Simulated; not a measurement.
According to plane-wave PAW LDA, Ce in the fcc (Cu type) structure (Fm-3m) relaxes to a = 4.521 Å. Ce has 12 nearest neighbours from 3.20 Å (cuboctahedral).

Electronic character: metallic (no gap). The magnetic state found is non-magnetic (starting moments vanished).

An equation-of-state fit gives a bulk modulus of 56.6 GPa. The relaxed-ion elastic constants in GPa are C11 = 76.1, C12 = 45.6, C44 = 65.4. The elastic constants imply a Debye temperature near 221 K.

Its a lies over 2 % below tabulated measurements, which for a 4f metal can also mean another valence state (as α- against γ-cerium).

The cell was relaxed with LDA under the symmetry of its start. The workflow began spin-polarised and lost its moments. The volume lies over 15 % below that of the usual cell of this phase: another minimum, or an error of the functional. The 4f shell is in the valence. No Hubbard U is applied. As this level gives no gap, shear constants depend on the k-mesh and smearing (Fermi–Dirac, 0.1 eV here). Spin–orbit coupling is left out wherever it is not named.

Potentials: the later of the program's two PAW sets.
